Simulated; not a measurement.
GdN:
```
GdN
1.0
    0.00000     2.48691     2.48691
    2.48691     0.00000     2.48691
    2.48691     2.48691     0.00000
Gd N
1 1
Direct
  0.00000   0.00000   0.00000
  0.50000   0.50000   0.50000
```
The run started spin-polarised and ended ferromagnetic.

Relaxed with r²SCAN. Special points in fractions of this cell's reciprocal vectors: Γ (0.000, 0.000, 0.000); X (0.500, 0.000, 0.500); U (0.625, 0.250, 0.625); K (0.375, 0.375, 0.750); L (0.500, 0.500, 0.500); W (0.500, 0.250, 0.750).

**Question.** List the band energies nearest the Fermi level at these points for plane-wave PAW r²SCAN.

**Answer.** In eV from the Fermi level; about four levels below and three above (degenerate sets whole), none deeper than 8.9 eV; … stands for higher levels left out; points with the same levels are listed once.

| k | below | above |
|---|---|---|
| Γ ↑ | -3.88 -3.66 -3.66 -3.66 | 0.16 0.16 0.16 |
| X ↑ | -1.61 -0.36 -0.31 -0.31 | 6.65 6.87 … |
| U ↑ | -3.71 -3.71 -2.40 -1.77 -1.49 | 2.15 6.08 6.82 |
| L ↑ | -3.66 -3.65 -2.80 -2.80 | 5.42 6.07 6.07 |
| W ↑ | -3.67 -2.29 -1.74 -1.74 | 3.76 3.76 7.03 |
| Γ ↓ | -0.93 -0.93 -0.93 | 2.85 3.53 3.53 3.53 |
| X ↓ | -1.23 -0.90 -0.90 | 0.44 3.23 3.29 |
| U ↓ | -2.36 -1.74 -1.41 | 2.12 3.19 3.20 |
| L ↓ | -4.22 -2.71 -2.71 | 2.99 3.15 3.15 |
| W ↓ | -2.64 -1.45 -1.45 | 2.80 2.80 3.30 3.30 |

Space group Fm-3m (rock salt). Symmetry was held in the r²SCAN relaxation. Magnetic state: ferromagnetic, chosen from 3 collinear starts compared on coarse meshes (ties went to the first, and starts can fall back to one state), not a proven ground state. The 4f shell is in the valence, and the state reached may lie above the lowest one. Other orbital occupations within this spin state were not tried. No Hubbard U is applied. A small band overlap can be real or an error of a semilocal functional. The Fermi level of a semimetal is unsure by some 0.05 eV on such meshes. Spin–orbit coupling is left out wherever it is not named.

Potentials: the later of the program's two PAW sets.
